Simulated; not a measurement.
Relaxation of a generated cell, Fe2O3 built in the AFLOW prototype A3B2_hR5_155_e_c (D5_e, as in Ni3S2); 5 atoms in the cell, which starts as R32, hexagonal axes (No. 155), hR5; a = 5.035 Å, b = 5.035 Å, c = 6.248 Å, α = 90.00°, β = 90.00°, γ = 120.00°. The numbers are results of PBEsol (plane waves to 420 eV, PAW, scalar-relativistic), not measurements. Γ-centred k-mesh 7×7×7 on the run's cell (coarser than for final values), Fermi–Dirac smearing 0.05 eV. This is the first round of the run. Spin-polarised start, with parallel moments on Fe.

The optimiser's lines from the output (shortened; P is positive under compression):

```
relax step   1: F+E_penalty+E_count = -10575.43406935 eV  Δ(F+E_penalty+E_count) = +0.000e0 eV  max|allowed force component| = 1.679e0 eV/Å  Δτ_max = 0.0000 Å  P = +13.219 GPa  Ω = 45.719 Å³  (13 SCF iters, dr2 threshold 1.00e-7 eV, accepted)
relax step   2: F+E_penalty+E_count = -10576.22340982 eV  Δ(F+E_penalty+E_count) = -7.893e-1 eV  max|allowed force component| = 1.145e0 eV/Å  Δτ_max = 0.1107 Å  P = +5.550 GPa  Ω = 48.141 Å³  (10 SCF iters, dr2 threshold 5.00e-7 eV, accepted)
relax step   3: F+E_penalty+E_count = -10576.80683945 eV  Δ(F+E_penalty+E_count) = -5.834e-1 eV  max|allowed force component| = 7.906e-1 eV/Å  Δτ_max = 0.1143 Å  P = -0.515 GPa  Ω = 49.670 Å³  (10 SCF iters, dr2 threshold 5.00e-7 eV, accepted)
relax step   4: F+E_penalty+E_count = -10577.24380236 eV  Δ(F+E_penalty+E_count) = -4.370e-1 eV  max|allowed force component| = 2.639e-1 eV/Å  Δτ_max = 0.1450 Å  P = -6.815 GPa  Ω = 49.233 Å³  (10 SCF iters, dr2 threshold 5.00e-7 eV, accepted)
relax step   5: F+E_penalty+E_count = -10577.43840305 eV  Δ(F+E_penalty+E_count) = -1.946e-1 eV  max|allowed force component| = 4.743e-1 eV/Å  Δτ_max = 0.0817 Å  P = -2.000 GPa  Ω = 45.258 Å³  (10 SCF iters, dr2 threshold 5.00e-7 eV, accepted)
relax step   6: F+E_penalty+E_count = -10577.43869522 eV  Δ(F+E_penalty+E_count) = -2.922e-4 eV  max|allowed force component| = 6.963e-1 eV/Å  Δτ_max = 0.0507 Å  P = +1.173 GPa  Ω = 43.911 Å³  (10 SCF iters, dr2 threshold 5.00e-7 eV, rejected (line search))
relax step   7: F+E_penalty+E_count = -10577.46553453 eV  Δ(F+E_penalty+E_count) = -2.713e-2 eV  max|allowed force component| = 3.090e-2 eV/Å  Δτ_max = 0.0225 Å  P = -1.071 GPa  Ω = 44.654 Å³  (14 SCF iters, accepted)
relax step   8: F+E_penalty+E_count = -10577.46787957 eV  Δ(F+E_penalty+E_count) = -2.345e-3 eV  max|allowed force component| = 1.411e-2 eV/Å  Δτ_max = 0.0023 Å  P = +0.379 GPa  Ω = 44.303 Å³  (9 SCF iters, dr2 threshold 5.00e-7 eV, accepted)
relax step   9: F+E_penalty+E_count = -10577.46821350 eV  Δ(F+E_penalty+E_count) = -3.339e-4 eV  max|allowed force component| = 9.159e-3 eV/Å  Δτ_max = 0.0021 Å  P = +0.037 GPa  Ω = 44.283 Å³  (6 SCF iters, dr2 threshold 5.00e-7 eV, accepted)
relax step  10: F+E_penalty+E_count = -10577.46810406 eV  Δ(F+E_penalty+E_count) = +1.094e-4 eV  max|allowed force component| = 5.704e-4 eV/Å  Δτ_max = 0.0007 Å  P = +0.001 GPa  Ω = 44.317 Å³  (8 SCF iters, dr2 threshold 3.04e-8 eV, accepted)
relax step  11: F+E_penalty+E_count = -10577.56156474 eV  Δ(F+E_penalty+E_count) = -9.346e-2 eV  max|allowed force component| = 1.670e-2 eV/Å  Δτ_max = 0.0000 Å  P = +2.704 GPa  Ω = 44.317 Å³  stress off target by 7.72e0 GPa  SCF on the basis re-selected at this cell (its energy is not comparable with the rows above)  (12 SCF iters)
relax step  12: F+E_penalty+E_count = -10577.57781476 eV  Δ(F+E_penalty+E_count) = -1.625e-2 eV  max|allowed force component| = 9.282e-3 eV/Å  Δτ_max = 0.0034 Å  P = +0.476 GPa  Ω = 44.487 Å³  (8 SCF iters, dr2 threshold 5.00e-7 eV, accepted)
relax step  13: F+E_penalty+E_count = -10577.57819381 eV  Δ(F+E_penalty+E_count) = -3.791e-4 eV  max|allowed force component| = 5.476e-3 eV/Å  Δτ_max = 0.0006 Å  P = -0.079 GPa  Ω = 44.534 Å³  (7 SCF iters, dr2 threshold 5.00e-7 eV, accepted)
relax step  14: F+E_penalty+E_count = -10577.57823322 eV  Δ(F+E_penalty+E_count) = -3.940e-5 eV  max|allowed force component| = 1.419e-3 eV/Å  Δτ_max = 0.0007 Å  P = +0.006 GPa  Ω = 44.529 Å³  (7 SCF iters, dr2 threshold 7.79e-8 eV, accepted)
relax step  15: F+E_penalty+E_count = -10577.57956022 eV  Δ(F+E_penalty+E_count) = -1.327e-3 eV  max|allowed force component| = 1.173e-3 eV/Å  Δτ_max = 0.0000 Å  P = +0.059 GPa  Ω = 44.529 Å³  stress off target by 2.01e-1 GPa  SCF on the basis re-selected at this cell (its energy is not comparable with the rows above)  (9 SCF iters)
relax step  16: F+E_penalty+E_count = -10577.57957205 eV  Δ(F+E_penalty+E_count) = -1.183e-5 eV  max|allowed force component| = 4.605e-4 eV/Å  Δτ_max = 0.0002 Å  P = -0.000 GPa  Ω = 44.529 Å³  (4 SCF iters, dr2 threshold 1.01e-7 eV, accepted)
relax step  17: F+E_penalty+E_count = -10577.57956593 eV  Δ(F+E_penalty+E_count) = +6.120e-6 eV  max|allowed force component| = 4.746e-4 eV/Å  Δτ_max = 0.0000 Å  P = +0.001 GPa  Ω = 44.529 Å³  stress off target by 1.15e-3 GPa  SCF on the basis re-selected at this cell (its energy is not comparable with the rows above)  (8 SCF iters)
```

From the first to the last row the energy changes by -0.43 eV/atom and the volume by -2.6 %. The last row is marked as not comparable with the walk above it, whose basis was carried along; it does compare with step 1, since both stand on a basis selected at the nominal cutoff for their own cell.

Energy and pressure jump between steps 10 and 11 at one geometry, where the plane-wave basis was selected anew. While the cell walks, the set of plane waves is carried along, so its effective cutoff drifts with the strain; re-selecting it at 420 eV moved the energy by -0.019 eV/atom and the pressure by 2.7 GPa. Only step 1 and rows on a re-selected basis compare with each other.

Step 6 was rejected by the optimiser.

Later rounds, restarted from the end of this one on a renewed k-mesh, logged 4 more steps and released under 0.01 eV/atom more. The final structure after all rounds: R32, hexagonal axes (No. 155), hR5; a = b = 4.553 Å, c = 7.442 Å, α = β = 90.00°, γ = 120.00°. Between re-selections the logged energies stand on a plane-wave basis carried along with the cell. Spin state reached: ferromagnetic (net 0.90 μB/atom), from parallel starting moments; other spin orders were not run from this start. Real Fe2O3 is an antiferromagnetic insulator. The d or f electrons are treated with no Hubbard U. A magnetic insulating state can be missed without it.

The run could not lose the symmetry of its start: the end is stationary, and may be a saddle point rather than a minimum.

The relaxed structure here is a generated cell of Fe2O3: the first start was made by placing the elements on the sites of a structure type, and the end was not matched to a known phase here, so it may be hypothetical. Known forms of Fe2O3 include space group No. 167.
